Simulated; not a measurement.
A distorted cell of NbAs (NbAs type, space group I4_1md):

```yaml
crystal:
  lattice:
    - [-1.65928, 1.65928, 5.61219]
    - [1.65928, -1.65928, 5.61219]
    - [1.65928, 1.65928, -5.61219]
  atoms:
    - { symbol: Nb, position: [0.99863, 0.99863, 0.00000] }
    - { symbol: Nb, position: [0.74863, 0.24863, 0.50000] }
    - { symbol: As, position: [0.41737, 0.41737, 0.00000] }
    - { symbol: As, position: [0.16737, 0.66737, 0.50000] }
```

These are PBE (plane waves to 420 eV, PAW, scalar-relativistic) values and carry that method's errors. k mesh 19×19×19 (Γ-centred), Fermi-Dirac smearing 0.05 eV. Energies are smeared free energies. Compression counts positive. At this level the bands of NbAs touch or barely overlap. NbAs is run without spin polarisation. NbAs was relaxed with its symmetry unable to fall. Relaxed NbAs has the space group of a phase filed in the COD or a table of measured cells, and wasn't matched to it further.

Task: Give the stress tensor in GPa and the pressure.

Result: 
```
   31.9      0.0      0.0
    0.0     31.9      0.0
    0.0      0.0     26.9
```
The pressure, a third of the trace, is 30.3 GPa.

Task: It is the relaxed cell scaled evenly to V/V₀ = 0.872, atoms relaxed where free. What is its energy relative to the relaxed cell?

Result: 189 meV/atom.

(A scan under strain: stresses follow from slopes of the energy per volume, elastic moduli from its curvatures.)
